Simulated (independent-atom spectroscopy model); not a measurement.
X-ray reflectivity of Pt / Al₂O₃ / AlAs / C / SiC

Simulated: specular X-ray reflectivity by Parratt recursion with Névot-Croce roughness and Henke factors; no beam divergence or background; θ is the grazing angle of incidence, not 2θ. Photon energy 6930.3 eV; layers from the top.

```tsv
layer	density (g/cm³)	thickness (nm)	roughness of its top (nm)
Pt	19.02	49.4	0.34
Al₂O₃	3.46	2.74	0.66
AlAs	3.33	53.3	0.9
C	1.87	2.65	0.72
SiC	3.21	substrate	0.8
```

```
θ (°)  log₁₀ R
 0.06    -0.01
 0.07    -0.01
 0.08    -0.01
 0.09    -0.02
  0.1    -0.02
 0.11    -0.02
 0.12    -0.02
 0.13    -0.02
 0.14    -0.02
 0.15    -0.03
 0.16    -0.03
 0.17    -0.03
 0.18    -0.03
 0.19    -0.03
  0.2    -0.04
 0.21    -0.04
 0.22    -0.04
 0.23    -0.04
 0.24    -0.04
 0.25    -0.05
 0.26    -0.05
 0.27    -0.05
 0.28    -0.05
 0.29    -0.05
  0.3    -0.06
 0.31    -0.06
 0.32    -0.06
 0.33    -0.06
 0.34    -0.07
 0.35    -0.07
 0.36    -0.07
 0.37    -0.08
 0.38    -0.08
 0.39    -0.08
  0.4    -0.09
 0.41    -0.09
 0.42    -0.09
 0.43    -0.10
 0.44    -0.10
 0.45    -0.11
 0.46    -0.11
 0.47    -0.11
 0.48    -0.12
 0.49    -0.13
  0.5    -0.13
 0.51    -0.14
 0.52    -0.15
 0.53    -0.15
 0.54    -0.16
 0.55    -0.17
 0.56    -0.19
 0.57    -0.20
 0.58    -0.22
 0.59    -0.23
  0.6    -0.26
 0.61    -0.28
 0.62    -0.32
 0.63    -0.36
 0.64    -0.41
 0.65    -0.47
```

The reflectivity stays below one half from 0.62° on. Away from its ends the grid shows no minima deeper than 0.02 in log₁₀ R, and log₁₀ R is -0.5 at 0.65°.
